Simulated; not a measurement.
## Calculated with an electronic-structure code: TlIn, settings compared

Input:

```yaml
crystal:
  lattice:
    - [4.891337, 0.0, 0.0]
    - [-2.445669, 4.236024, 0.0]
    - [0.0, 0.0, 6.116935]
  atoms:
    - { symbol: Tl, position: [0.3333, 0.6667, 0.25] }
    - { symbol: Tl, position: [0.6666, 0.3333, 0.75] }
    - { symbol: In, position: [0.0, 0.0, 0.0] }
    - { symbol: In, position: [0.0, 0.0, 0.5] }
  symmetry: { tolerance: 0.0003 }
kpoints:
  mp_grid: { grid: [4, 4, 3], shift: [0, 0, 0] }
magnetization:
  spin_polarized: false
scf:
  occupations: { method: fermi_dirac, width: 0.0687 }
hamiltonian:
  pseudopotentials: { kind: paw }
  xc: pbe
basis:
  ecutwfc: 420
output:
  forces: true
  stress: true
  eigenvalues: true
```

The command:

```bash
dft run input.yaml --threads 1 --pin off --max-ram 2560MiB --backend cpu --events-out ev --progress --plain --runs-dir out
```

Origin of the cell: a known structure type with other elements, at an estimated volume, so it need not be a known compound.

Output of this run (shortened):

```
SCF iter   1: F=—  HF=-34083.605608 eV  Δρ=1.51e-3  dr2=3.05e-3
SCF iter   2: F=—  HF=-34083.602543 eV  Δρ=7.47e-4  dr2=6.08e-4
SCF iter   3: F=—  HF=-34083.602434 eV  Δρ=3.64e-4  dr2=1.66e-4
SCF iter   4: F=—  HF=-34083.602378 eV  Δρ=1.41e-4  dr2=2.16e-5
SCF iter   5: F=—  HF=-34083.602367 eV  Δρ=3.88e-5  dr2=1.48e-6
SCF iter   6: F=-34083.602367 eV  HF=-34083.602367 eV  Δρ=5.53e-6  dr2=3.82e-8
SCF 1 converged in 6 iterations: F = -34083.602367 eV  dr2 = 3.82e-8
SCF converged after 6 iterations
Free energy (F): -34083.602367 eV
Harris-Foulkes:  -34083.602367 eV  (|F-HF|=3.09e-8)
Internal energy: -34083.584552 eV  (E = F + TS)
E sigma→0 (E₀):  -34083.593459 eV
Entropy (-TS):   -0.017815 eV (-4.454 meV/atom)
Fermi energy:    8.317248 eV
--- Per-component energies (eV) ---
  E_band       = -133.584153
  E_kinetic    = 1149.762878
  E_local      = -4510.558226  (includes V_loc(G=0)·N_el)
  E_nonlocal   = 1366.087578
  E_hartree    = 1744.781468
  E_xc         = -891.927208
  E_vxc        = -482.413041  (∫ρ·V_xc dr)
  E_paw        = -28634.166826  (= ΣΔE_a)
  E_vpaw       = -1146.035430  (= ΣTr[D̂ρ^β])
  E_aug_tail   = 0.000119  (compensation charges beyond the density's cutoff)
  E_ewald      = -4307.564334
  E_smearing   = -0.017815  (= −TS)
  Σ components = -34083.602367   (vs F -34083.602367, Δ=0.00e0)
--- Forces (eV/Å), atoms counted from 1 ---
  atom   1  Tl     0.000000     0.000000    -0.000000
  atom   2  Tl    -0.000000    -0.000000     0.000000
  atom   3  In     0.000000     0.000000     0.000000
  atom   4  In    -0.000000     0.000000     0.000000
  max |Σ_I F_I| component: 1.39e-17 eV/Å
--- Stress (GPa, compression-positive) ---
        0.815146      -0.000000       0.000000
       -0.000000       0.815146      -0.000000
        0.000000      -0.000000      -0.096762
  P = ⅓ Tr σ = 0.5112 GPa (5.112 kbar)
```

The same input was run again with these changes:

1. `scf.occupations.width` 0.0687 → default; `scf.occupations.method` fermi_dirac → tetrahedron_uncorrected
2. `scf.initial_density.chi_scale` default → 0.3; `scf.eigensolver.kind` default → davidson
3. `basis.ecutrho_ratio` default → 8
4. `magnetization` { spin_polarized: false } → { spin_polarized: true, initial_magnetization: 15 }; `scf.max_iter` default → 75; typed moments: none

```
 run        end  SCF iterations  P (GPa)  max force component (eV/Å)  gap on mesh (eV)  moment (μB)  ΔE(σ→0) (meV/atom)
base  converged               6     0.51                       0.000              none            –                   0
   1  converged               7     0.80                       0.000              none            –               45.56
   2  converged               8     0.51                       0.000              none            –                0.00
   3  converged               6     0.51                       0.000              none            –                0.00
   4  converged              16     0.51                       0.000              none         0.00                0.00
```

Energies are compared only where functional, datasets, charge and starting cell are the same.

Caveats of the base run: no spin-orbit coupling, though heavy elements are present; the k mesh is coarse if the cell is a metal.

Run 4: a starting moment was lost.

Time of the base run: 3.6 s on 1 thread of Intel(R) Xeon(R) Platinum 8375C CPU @ 2.90GHz (Ice Lake), with other jobs on the host, peak memory 0.4 GiB, from the program's own first density.
